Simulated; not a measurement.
In$_{2}$HgTe$_{4}$:
```yaml
crystal:
  lattice:
    - [-3.20440, 3.20440, 6.34534]
    - [3.20440, -3.20440, 6.34534]
    - [3.20440, 3.20440, -6.34534]
  atoms:
    - { symbol: In, position: [0.75000, 0.25000, 0.50000] }
    - { symbol: Hg, position: [0.00000, 0.00000, 0.00000] }
    - { symbol: Te, position: [0.36711, 0.41300, 0.50518] }
    - { symbol: Te, position: [0.58700, 0.09218, 0.95411] }
    - { symbol: Te, position: [0.90782, 0.86193, 0.49482] }
    - { symbol: Te, position: [0.13807, 0.63289, 0.04589] }
    - { symbol: In, position: [0.50000, 0.50000, 0.00000] }
```

Relaxed with PBE. Special points in fractions of this cell's reciprocal vectors: Γ (0.000, 0.000, 0.000); X (0.000, 0.000, 0.500); P (0.250, 0.250, 0.250); N (0.000, 0.500, 0.000); M (0.500, 0.500, -0.500); S (0.314, 0.686, -0.314); S0 (-0.314, 0.314, 0.314); R (-0.128, 0.128, 0.500); G (0.500, 0.500, -0.128).

Q: List the band energies nearest the valence-band maximum at these points for the unnamed program at the PBE level (PAW).

A: In eV from the valence-band maximum; about four levels below and three above (degenerate sets whole), none deeper than 8.9 eV; points with the same levels are listed once.

```
k                        below           above
-  ---------------------------  --------------
Γ  -1.71 -1.71 -0.15 0.00 0.00  0.53 1.60 2.53
X      -0.76 -0.75 -0.57 -0.51  0.92 1.27 2.39
P      -0.83 -0.77 -0.72 -0.63  1.47 1.67 1.76
N      -1.41 -1.19 -0.93 -0.50  2.10 2.25 2.63
M      -1.16 -1.16 -0.87 -0.87  1.25 1.42 2.05
S      -1.42 -1.20 -0.75 -0.53  1.78 2.17 2.44
R      -0.95 -0.81 -0.71 -0.56  1.20 1.55 2.49
```

Space group I-4. The workflow started from an entry of the Crystallography Open Database (COD). Its standing as an ambient phase is unchecked. The PBE relaxation kept the symmetry of its start; whether a distortion lowers the energy is not shown. Spin–orbit coupling is left out wherever it is not named.

Potentials: the later of the program's two PAW sets.
